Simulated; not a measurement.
TaTe (rock salt, Fm-3m), the unnamed program at the PBE level (PAW), all energies at zero smearing, with the estimated change up to a 700 eV cutoff added, with one set of potentials and settings (totals compare only within such a set). Cell of 2 atoms (1 Ta, 1 Te): -16910.594 eV.

```tsv
element	reference phase	E (eV/atom)
Ta	Im-3m, 1 atoms in the cell	-9932.2522
Te	P3_221, 3 atoms in the cell	-6979.9590
```

Formation energy per atom, worked out: (-16910.594 − 1×(-9932.2522) − 1×(-6979.9590))/2 = 0.809 eV/atom (78 kJ per mol of atoms), at 0 K, without zero-point energy or fitted corrections.

The start of the workflow was typed in or built on a structure type; neither database checked (COD, Materials Project) lists it. Its standing as an ambient phase is unchecked. The cell was relaxed with PBE under the symmetry of its start; whether a distortion lowers the energy is not shown. The run is not spin-polarised. Its formation energy is positive at this level, so the cell may be metastable or incomplete. The references are the lowest solids computed at this level, not always the standard phases. Scalar-relativistic: spin–orbit coupling is off unless named, which matters more the heavier the elements.

Potentials: the later of the program's two PAW sets.
